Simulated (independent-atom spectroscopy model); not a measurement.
**X-ray fluorescence of BaEuZrSnO₆**

Material: BaEuZrSnO₆, density 6.739 g/cm³ (from a DFT-relaxed cell). Calculated with the Sherman equation for a thick sample under monochromatic light: primary fluorescence only, ideal detector. Only a fixed set of main lines is modelled (Kα, Kβ; from Sc Lℓ, Lη, Lα, Lβ1-4,6,15, Lγ1-3; from Gd Mα and Mβ, which are rough), and Siegbahn partners within 80 eV are merged at their weighted mean. Lines under 1 keV or 0.3 % are left out.

Conditions: 22.163 keV photons, incidence 60°, take-off 40° from the surface.

```
energy (keV)  assignment  relative intensity  depth (μm)
       4.465    Ba Lα1,2                0.67         1.9
       4.827      Ba Lβ1                0.46         2.1
       4.897    Ba Lβ3,4                0.32         2.2
       5.843    Eu Lα1,2                 2.2         2.4
       6.438      Eu Lβ4                0.34         2.9
       6.457      Eu Lβ1                 1.7         2.9
       6.571      Eu Lβ3                0.52         3.1
       6.844   Eu Lβ2,15                0.51         3.4
       7.484      Eu Lγ1                0.33         3.4
      15.691      Zr Kα2                51.7          15
      15.775      Zr Kα1               100.0          15
      17.662    Zr Kβ1,3                30.5          18
      17.969      Zr Kβ2                 4.5          19
```

The depth is the 1/e sampling depth of each line in this geometry.

Q: How do the shares of the listed intensity compare with the atomic fractions?

A: Zr: 96.4 % of the intensity, 10.0 % of the atoms; Eu: 2.9 % of the intensity, 10.0 % of the atoms; Ba: 0.8 % of the intensity, 10.0 % of the atoms. Excitation, fluorescence yield and absorption in the matrix differ from line to line. No peak is listed for Sn, O (not excited, outside the range or under the cut).
